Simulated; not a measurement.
ThAs in the PtS-type structure

The computed numbers are results of LDA, scalar-relativistic (no spin polarisation) in a plane-wave PAW code at 420 eV, 8×8×4 k-mesh, Gaussian smearing of 0.05 eV. The datasets are the program's generated set soft_2.

```
CELL_PARAMETERS angstrom
4.17629 0.00000 0.00000
0.00000 4.17629 0.00000
0.00000 0.00000 7.66893
ATOMIC_POSITIONS crystal
Th 0.00000 0.50000 0.00000
Th 0.50000 0.00000 0.50000
As 0.00000 0.00000 0.25000
As 0.00000 0.00000 0.75000
```

This is a trial structure; measured cells of the compound in the Crystallography Open Database are in space group Fm-3m (rock salt).

The cell above was scaled in volume, and shape and atoms were relaxed at each volume within its symmetry. Energies are counted from the cell above.

Cell and atoms are those of this level's equilibrium.

```
V (Å³/atom)  ΔE (meV/atom)  P from the stress (GPa)
     32.102           9.66                     2.44
     32.770           2.24                     1.20
     33.439           0.00                    -0.05
     34.108           2.04                    -0.99
     34.777           8.24                    -2.03
```

Task: Do the energies and the pressures agree? Compare −ΔE/ΔV between neighbouring points (1 meV/Å³ = 0.1602 GPa) with the mean of their pressures.

Result: 
```tsv
interval (Å³/atom)	−ΔE/ΔV (GPa)	mean P (GPa)
32.10 to 32.77	1.8	1.8
32.77 to 33.44	0.5	0.6
33.44 to 34.11	-0.5	-0.5
34.11 to 34.78	-1.5	-1.5
```
They differ by 0.04 GPa at most.

Task: What do the two routes give for V0, B0 and B0′?

Result: A third-order Birch–Murnaghan fit of the energies: V0 = 33.44 Å³/atom, B0 = 54 GPa, B0′ = 4.6. A polynomial of P in ln V, with B = −dP/d ln V at P = 0: V0 = 33.45 Å³/atom, B0 = 55 GPa, B0′ = 3.6. The two B0′ disagree, so these points don't fix it: the range is narrow, and mesh and smearing noise enter a third derivative strongly.

B0·V0 = 53.7 GPa × 33.44 Å³ = 11.20 eV/atom sets the scale: near the minimum ΔE ≈ ½ B0 V0 x², with x = V/V0 − 1, and a pressure of 0.5 GPa squeezes the volume by about 1 %. At the ends of the curve: x = −4.0 % predicts 9.0 meV/atom and the run gives 9.7; x = +4.0 % predicts 8.9 meV/atom and the run gives 8.2. The lopsidedness is anharmonic: atoms resist being pushed together more than being pulled apart.

For elements this heavy, spin–orbit coupling would shift levels and gaps; it isn't included here. A displaced or strained copy of the relaxed cell lay 2.1 meV/atom lower, so the structure isn't a true minimum at this level, unless the mesh, which matters in a metal, makes it so.

Wall-clock times with 4 atoms in the input, where recorded: LDA fixed-volume relaxation (4 runs), 21 to 29 s each; LDA single point (2 runs), 21 to 30 s each. They ran on 4 threads of Arm Neoverse N1. Launch command: `dft run input.yaml --threads 4 --pin off --max-ram 4096MiB --backend cpu --events-out ev --progress --plain --runs-dir out`. The times give a sense of scale, and aren't a controlled comparison. The hosts were shared with other jobs. The program was a development build.
